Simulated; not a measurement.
**CrB-type PaSb**

Computed with an electronic-structure code (plane waves, PAW, 420 eV cutoff): PBEsol, scalar-relativistic, collinear spin, Γ-centred 8×8×6 mesh, 0.05 eV Gaussian smearing. The datasets are the program's generated set soft_2.

```
CELL_PARAMETERS angstrom
1.95269 -5.70092 0.00000
1.95269 5.70092 0.00000
0.00000 0.00000 4.75488
ATOMIC_POSITIONS crystal
Pa 0.87707 0.12293 0.25000
Pa 0.12293 0.87707 0.75000
Sb 0.60743 0.39257 0.25000
Sb 0.39257 0.60743 0.75000
```

This is a trial structure: such lanthanide and actinide compounds mostly take the rock-salt structure.

Magnetic state: ferromagnetic, site spin moments Pa 0.14 μB.

**Question.** Which orbitals carry the states at the Fermi level, and how many states are there?

**Answer.** Within 0.1 eV of it: Pa 5f 70 %, Pa 6d 25 % (shares among the projected shells). The density of states at the Fermi level is about 8.2 states/eV per cell, averaged over 0.3 eV.

Density of states (tetrahedra, averaged over 0.4 eV; states/eV per cell of 4 atoms; energy in eV from the Fermi level; projections on Löwdin-orthogonalised atomic orbitals, summed over sites):

```csv
E,total,Pa 5f up,Pa 5f down,Sb 5p,Pa 6d up,Pa 6d down
-5.65,0.0,0.0,0.0,0.0,0.0,0.0
-5.25,0.3,0.0,0.0,0.2,0.1,0.0
-4.85,0.9,0.0,0.0,0.4,0.1,0.1
-4.45,2.1,0.0,0.0,1.0,0.3,0.3
-4.05,3.3,0.1,0.1,1.6,0.5,0.5
-3.65,3.1,0.1,0.1,1.5,0.5,0.5
-3.25,2.7,0.1,0.1,1.4,0.4,0.4
-2.85,2.5,0.1,0.1,1.3,0.4,0.4
-2.45,3.5,0.2,0.2,1.7,0.6,0.6
-2.05,3.5,0.2,0.2,1.4,0.8,0.7
-1.65,5.1,0.4,0.3,2.0,1.1,1.1
-1.25,2.7,0.4,0.4,1.0,0.4,0.4
-0.85,1.3,0.2,0.2,0.2,0.3,0.3
-0.45,4.2,1.1,0.8,0.3,1.0,0.8
-0.05,7.9,2.9,2.4,0.3,1.0,1.1
0.35,18.2,8.3,8.0,0.2,0.6,0.8
0.75,25.7,12.5,11.6,0.2,0.6,0.5
1.15,12.5,4.5,6.2,0.4,0.6,0.6
1.55,6.1,1.6,1.7,0.5,1.0,1.0
1.95,4.2,0.7,0.8,0.4,1.0,1.0
2.35,3.7,0.4,0.4,0.3,1.1,1.1
2.75,3.0,0.3,0.3,0.4,0.8,0.8
3.15,3.3,0.2,0.2,0.4,1.0,1.0
3.55,4.2,0.2,0.2,0.5,1.3,1.3
3.95,3.3,0.1,0.1,0.5,0.9,1.0
```

Spin–orbit coupling, which matters for such heavy elements, is left out. The run wasn't fully tested for a lower electronic state. Site moments are of spin, integrated over atomic spheres.

Run time: a run of the calculation behind this (4 atoms in its input, 3 SCF iterations) needed 39 s of wall time on 4 threads of AMD EPYC 7B13 (Zen 3), with a peak memory of 1.6 GiB. Command: `dft run input.yaml --threads 4 --pin off --max-ram 4096MiB --backend cpu --events-out ev --progress --plain --runs-dir out`. The host was shared with other jobs. The program was a development build.
